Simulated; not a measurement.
Consider the following.

BN:
```cif
data_B4N4
_chemical_formula_sum 'N4 B4'
_space_group_name_H-M_alt 'Fm-3m'
_space_group_IT_number 225
_space_group_name_Hall '-F 4 2 3'
_cell_length_a 3.46788
_cell_length_b 3.46788
_cell_length_c 3.46788
_cell_angle_alpha 90.000
_cell_angle_beta 90.000
_cell_angle_gamma 90.000
loop_
_atom_site_label
_atom_site_type_symbol
_atom_site_symmetry_multiplicity
_atom_site_Wyckoff_symbol
_atom_site_fract_x
_atom_site_fract_y
_atom_site_fract_z
_atom_site_occupancy
N1 N 4 a 0.00000 0.00000 0.00000 1
B1 B 4 b 0.50000 0.50000 0.50000 1
```
(The calculation used a cell of 2 atoms; values per cell refer to that cell.)

This is the HSE06-relaxed structure.

Q: All from HSE06 (plane waves, PAW), unless another level is named. Predict the band gap.

A: 2.36 eV (indirect).

Q: Give the smallest direct gap on the standard path.

A: 7.34 eV.

Q: And the valence-band maximum?

A: on the K–Γ line, 56 % of the way from K.

A made-up cell: these elements were put on the sites of a structure type; neither database checked (COD, Materials Project) lists it. It is not the phase usual at ambient conditions (layered hexagonal BN, space group No. 194), nor the known zincblende (No. 216) or wurtzite (No. 186) form. Symmetry was held in the HSE06 relaxation; its stability against distortions is not shown here. The hybrid was solved on a 10×10×10 mesh, the path (only five steps per segment, so the smallest direct gap is that of the sampled points) and, where they were found, the r²SCAN edge points; its band edges are the extreme levels among these.

Potentials: the later of the program's two PAW sets.
